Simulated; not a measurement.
Zr2Si:
```
Zr2Si
1.0
   -3.31533     3.31533     2.64757
    3.31533    -3.31533     2.64757
    3.31533     3.31533    -2.64757
Zr Si
4 2
Direct
  0.65758   0.15758   0.81516
  0.34242   0.84242   0.18484
  0.15758   0.34242   0.50000
  0.84242   0.65758   0.50000
  0.25000   0.25000   0.00000
  0.75000   0.75000   0.00000
```

Relaxed with r²SCAN.

**Question.** Map the valence electron density (e/Å³), cut off at 0.9 on the plane through (0.158, 0.342, 0.500) spanned by u = [0, 0, 1] and v = [1, -1, 0] in lattice vectors, from DFT-r²SCAN with PAW potentials.

**Answer.** x is the fraction of u, y of v (the angle between them is 90°; rows are the nearest grid lines); atoms in the plane: Zr at (0.00, 0.00), Zr at (0.00, 0.68), Si at (0.50, 0.09), Si at (0.50, 0.59).
```
y \ x   0.000  0.0741  0.185  0.259  0.370  0.444  0.556  0.630  0.741  0.815  0.926   1.00
------  -----  ------  -----  -----  -----  -----  -----  -----  -----  -----  -----  -----
1.00    0.900   0.900  0.563  0.219  0.333  0.414  0.414  0.333  0.219  0.563  0.900  0.900
0.925   0.900   0.900  0.234  0.158  0.182  0.206  0.206  0.182  0.158  0.234  0.900  0.900
0.850   0.186   0.179  0.161  0.155  0.158  0.161  0.161  0.158  0.155  0.161  0.179  0.186
0.775   0.900   0.789  0.197  0.155  0.171  0.187  0.187  0.171  0.155  0.197  0.789  0.900
0.700   0.900   0.900  0.529  0.202  0.291  0.367  0.367  0.291  0.202  0.529  0.900  0.900
0.625   0.900   0.900  0.326  0.264  0.411  0.216  0.216  0.411  0.264  0.326  0.900  0.900
0.550   0.219   0.192  0.176  0.243  0.416  0.275  0.275  0.416  0.243  0.176  0.192  0.219
0.450   0.155   0.160  0.203  0.224  0.234  0.260  0.260  0.234  0.224  0.203  0.160  0.155
0.375   0.177   0.275  0.900  0.900  0.430  0.191  0.191  0.430  0.900  0.900  0.275  0.177
0.300   0.174   0.254  0.900  0.900  0.379  0.190  0.190  0.379  0.900  0.900  0.254  0.174
0.225   0.153   0.155  0.179  0.201  0.246  0.286  0.286  0.246  0.201  0.179  0.155  0.153
0.150   0.175   0.165  0.169  0.229  0.409  0.367  0.367  0.409  0.229  0.169  0.165  0.175
0.0750  0.900   0.900  0.266  0.268  0.400  0.149  0.149  0.400  0.268  0.266  0.900  0.900
0.000   0.900   0.900  0.563  0.219  0.333  0.414  0.414  0.333  0.219  0.563  0.900  0.900
```

The density is the valence pseudo-density with augmentation charge, so density and ELF within about 1 Å of a nucleus are not all-electron values.

Space group I4/mcm. The first step of the workflow began from a Materials Project structure, measured or hypothetical; the Crystallography Open Database files this formula in space group No. 140, but the cells were not matched. Whether it is the stable phase at ambient conditions was not checked. The cell was relaxed with r²SCAN under the symmetry of its start; whether a distortion lowers the energy is not shown. The run is not spin-polarised.

Potentials: the later of the program's two PAW sets.
